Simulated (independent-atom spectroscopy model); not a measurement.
# Electron backscattering and penetration of K₂SmP₂S₇

Material: K₂SmP₂S₇, density 2.448 g/cm³ (from a DFT-relaxed cell). Monte Carlo simulation with 6000 electron tracks, free-atom Dirac elastic cross sections and the Joy-Luo stopping power; no straggling, secondaries or channelling.

Beam tilt 0° from the normal.

| beam (keV) | backscatter coefficient | mean exit energy / beam energy | depth holding 99 % of tracks (nm) | median deposition depth (nm) | radius holding 90 % of exits (nm) |
| --- | --- | --- | --- | --- | --- |
| 3 | 0.27 | 0.66 | 170 | 56 | 92 |
| 5 | 0.27 | 0.66 | 380 | 120 | 210 |
| 10 | 0.27 | 0.68 | 1200 | 380 | 620 |

Run: 0.79 s of CPU time on 1 thread of Intel(R) Xeon(R) Processor @ 2.60GHz (shared host), peak memory 0.87 GiB.
